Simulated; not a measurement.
CaTiO3:
```cif
data_CaO3Ti
_chemical_formula_sum 'Ca1 Ti1 O3'
_space_group_name_H-M_alt 'Pm-3m'
_space_group_IT_number 221
_space_group_name_Hall '-P 4 2 3'
_cell_length_a 3.88216
_cell_length_b 3.88216
_cell_length_c 3.88216
_cell_angle_alpha 90.000
_cell_angle_beta 90.000
_cell_angle_gamma 90.000
loop_
_atom_site_label
_atom_site_type_symbol
_atom_site_symmetry_multiplicity
_atom_site_Wyckoff_symbol
_atom_site_fract_x
_atom_site_fract_y
_atom_site_fract_z
_atom_site_occupancy
Ca1 Ca 1 a 0.00000 0.00000 0.00000 1
Ti1 Ti 1 b 0.50000 0.50000 0.50000 1
O1 O 3 c 0.00000 0.50000 0.50000 1
```

Relaxed with PBE. Independent-particle spectrum: no excitons, no local fields, no scissors shift; 0.1 eV broadening; ε₁ of the summed bands alone.

Tabulate the dielectric function from PBE (plane waves, PAW).



| E (eV) | ε₁ xx | ε₂ xx |
|---|---|---|
| 0.0 | 6.10 | 0.00 |
| 0.5 | 6.15 | 0.00 |
| 1.0 | 6.33 | 0.00 |
| 1.5 | 6.70 | 0.00 |
| 2.0 | 7.41 | 0.00 |
| 2.5 | 9.29 | 0.90 |
| 3.0 | 8.96 | 3.42 |
| 3.5 | 8.33 | 5.07 |
| 4.0 | 7.95 | 6.75 |
| 4.5 | 1.97 | 9.66 |
| 5.0 | 2.78 | 4.64 |
| 5.5 | 2.32 | 4.61 |
| 6.0 | 3.08 | 4.57 |
| 6.5 | 3.32 | 5.59 |
| 7.0 | 1.20 | 6.31 |
| 7.5 | 0.90 | 5.96 |
| 8.0 | -0.98 | 4.80 |
| 8.5 | -1.25 | 3.14 |
| 9.0 | -0.16 | 2.38 |
| 9.5 | 0.05 | 3.43 |
| 10.0 | -1.01 | 3.19 |
| 10.5 | -1.21 | 1.60 |
| 11.0 | -0.63 | 1.19 |
| 11.5 | -0.32 | 0.83 |
| 12.0 | 0.25 | 0.83 |

From ε at 2.6 eV (xx: 9.58 + 1.43i), find n, k, the normal reflectivity and the absorption coefficient.

n = 3.10, k = 0.230, R = 26 %, α = 2kE/ħc = 61000 cm⁻¹.

With all bands, ε∞ without local fields is 6.35. DFPT, with local fields, gives 6.25.

A made-up cell: these elements were put on the sites of a structure type; the Crystallography Open Database files this formula in space group No. 221, but the cells were not matched. Whether it is the stable phase at ambient conditions was not checked. Symmetry was held in the PBE relaxation. At this level the phase is dynamically unstable (imaginary phonons). The run is not spin-polarised.

Potentials: the later of the program's two PAW sets.
